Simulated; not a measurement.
# Ti₂NTe₂ as a free-standing sheet: computed properties

Ti2NTe2:
```yaml
crystal:
  lattice:
    - [3.31321, 0.00000, 0.00000]
    - [-1.65660, 2.86932, 0.00000]
    - [0.00000, 0.00000, 39.00000]
  atoms:
    - { symbol: Te, position: [0.33333, 0.66667, 0.42049] }
    - { symbol: Ti, position: [0.66667, 0.33333, 0.47382] }
    - { symbol: N, position: [0.00000, 0.00000, 0.50000] }
    - { symbol: Ti, position: [0.33333, 0.66667, 0.52618] }
    - { symbol: Te, position: [0.66667, 0.33333, 0.57951] }
```
The layer is periodic in x and y and isolated along z.

Method: plane-wave PAW PBE. Lattice and atoms are relaxed at this level; other levels are named.

**Structure**

```json
{
 "In-plane lattice": "a = 3.313 Å",
 "distance_between_the_outermost_nuclei": "6.20 Å"
}
```

**Electronic structure**

```json
{
 "electronic_character": "metallic",
 "work_function": "4.36 eV",
 "Gap with spin–orbit coupling": "none"
}
```

**Phonons**

```json
{
  "highest_zone_centre_frequency": "486 cm⁻¹",
  "Dynamical stability at Γ": "no clearly imaginary mode"
}
```

Space group P-3m1 (M2XT2 MXene (fcc sites)-type). The layer was typed in or built on a layer type; whether it exists free-standing was not checked. The cell was relaxed with PBE under the symmetry of its start. The workflow began spin-polarised and lost its moments. As this level gives no gap, phonon frequencies hold no LO–TO term and depend on the k-mesh and smearing (Fermi–Dirac, 0.1 eV here). Scalar-relativistic: spin–orbit coupling is off unless named, which matters more the heavier the elements.

Potentials: the later of the program's two PAW sets.
